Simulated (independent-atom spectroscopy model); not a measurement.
Data sheet for LaEuI₄ from an independent-atom model

Density 5.783 g/cm³ (from a cell in the Crystallography Open Database); formula mass 799 g/mol; mass fractions La 17.4 %, Eu 19.0 %, I 63.6 %.

**X-ray fluorescence.** Calculated with the Sherman equation for a thick sample under monochromatic light: primary fluorescence only, ideal detector. Only a fixed set of main lines is modelled (Kα, Kβ; from Sc Lℓ, Lη, Lα, Lβ1-4,6,15, Lγ1-3; from Gd Mα and Mβ, which are rough), and Siegbahn partners within 80 eV are merged at their weighted mean. Lines under 1 keV or 0.3 % are left out.

Conditions: 12 keV photons, incidence 90°, take-off 30° from the surface.

```tsv
energy (keV)	assignment	relative intensity	depth (μm)
3.485	I Lℓ	2.9	1.3
3.780	I Lη	1.5	1.6
3.936	I Lα1,2	100.0	1.7
4.121	La Lℓ	1.9	1.9
4.221	I Lβ1	65.8	2.0
4.292	I Lβ3,4	35.5	2.1
4.371	I Lβ6	1.0	2.2
4.508	I Lβ2,15	18.8	2.3
4.529	La Lη	0.92	2.3
4.649	La Lα1,2	33.3	1.3
4.803	I Lγ1	6.6	1.4
5.042	La Lβ1	17.8	1.2
5.062	La Lβ4	3.0	1.3
5.065	I Lγ2,3	4.6	1.3
5.143	La Lβ3	4.8	1.3
5.177	Eu Lℓ	2.9	1.3
5.384	La Lβ2,15	5.4	1.3
5.792	La Lγ1	3.3	1.4
5.817	Eu Lη	1.2	1.4
5.843	Eu Lα1,2	74.6	1.4
6.069	La Lγ2,3	2.1	1.5
6.438	Eu Lβ4	6.8	1.6
6.457	Eu Lβ1	50.9	1.7
6.571	Eu Lβ3	10.2	1.7
6.617	Eu Lβ6	0.87	1.8
6.844	Eu Lβ2,15	16.6	1.9
7.484	Eu Lγ1	11.0	2.1
7.784	Eu Lγ2,3	5.2	2.1
```

The depth is the 1/e sampling depth of each line in this geometry.

**Electron-excited X-ray lines.** Line intensities are computed for a thin foil, without absorption or detector efficiency. Only a fixed set of main lines is modelled (Kα, Kβ; from Sc Lℓ, Lη, Lα, Lβ1-4,6,15, Lγ1-3; from Gd Mα and Mβ, which are rough), and Siegbahn partners within 80 eV are merged at their weighted mean. Lines under 0.5 % are left out.

Conditions: 200 keV beam, spectrum up to 20 keV.

```tsv
energy (keV)	assignment	relative intensity
3.485	I Lℓ	3.8
3.780	I Lη	1.3
3.936	I Lα1,2	100.0
4.121	La Lℓ	0.99
4.221	I Lβ1	45.0
4.292	I Lβ3,4	18.5
4.371	I Lβ6	0.81
4.508	I Lβ2,15	14.0
4.649	La Lα1,2	25.4
4.803	I Lγ1	6.4
5.042	La Lβ1	11.3
5.062	La Lβ4	1.7
5.065	I Lγ2,3	4.0
5.143	La Lβ3	2.7
5.177	Eu Lℓ	1.1
5.384	La Lβ2,15	4.2
5.792	La Lγ1	1.9
5.843	Eu Lα1,2	26.1
6.069	La Lγ2,3	1.0
6.438	Eu Lβ4	1.7
6.457	Eu Lβ1	11.6
6.571	Eu Lβ3	2.5
6.844	Eu Lβ2,15	4.4
7.484	Eu Lγ1	2.0
7.784	Eu Lγ2,3	1.0
```

**Photoelectron survey.** Simulated survey. Each area is atoms × Dirac-Hartree-Slater cross section × dipole angular factor (unpolarised light) × TPP-2M mean free path, with flat transmission and tabulated elemental binding energies, so there are no chemical shifts. The TPP-2M gap parameter is set to 0, which shortens the paths if the solid is an insulator. At this photon energy non-dipole terms are ignored and TPP-2M is extrapolated. Listed are full shells bound by more than 14 eV, with kinetic energy above 150 eV and area above 1 % of the strongest (a doublet is listed only if both partners pass the cuts on binding and kinetic energy, and then whole if its stronger partner passes 1 %); Auger lines and the 2s levels of N, O and F are left out, and shallow levels are bands in real solids.

Conditions: photon energy 9251.7 eV, 90° between source and analyser.

```
binding energy (eV)  assignment  relative intensity
               48.9     I 4d5/2                 1.0
               50.6     I 4d3/2                0.77
              123.0        I 4p                 8.3
              186.0        I 4s                 5.0
              196.0    La 4p3/2                 1.9
              205.8    La 4p1/2                 1.1
              257.0    Eu 4p3/2                 3.0
              274.7       La 4s                 1.6
              284.0    Eu 4p1/2                 1.8
              360.0       Eu 4s                 2.2
              619.3     I 3d5/2                 6.1
              630.8     I 3d3/2                 4.5
              836.0    La 3d5/2                 2.5
              853.0    La 3d3/2                 1.8
              875.0     I 3p3/2                25.5
              931.0     I 3p1/2                14.6
             1072.0        I 3s                20.9
             1127.5    Eu 3d5/2                 4.7
             1128.0    La 3p3/2                 8.5
             1158.6    Eu 3d3/2                 3.6
             1209.0    La 3p1/2                 4.9
             1362.0       La 3s                 6.2
             1481.0    Eu 3p3/2                12.4
             1614.0    Eu 3p1/2                 7.1
             1800.0       Eu 3s                 7.7
             4557.0     I 2p3/2               100.0
             4852.0     I 2p1/2                55.3
             5188.0        I 2s                55.6
             5483.0    La 2p3/2                28.3
             5891.0    La 2p1/2                15.1
             6266.0       La 2s                12.5
             6977.0    Eu 2p3/2                28.1
             7617.0    Eu 2p1/2                12.7
             8052.0       Eu 2s                 7.2
```
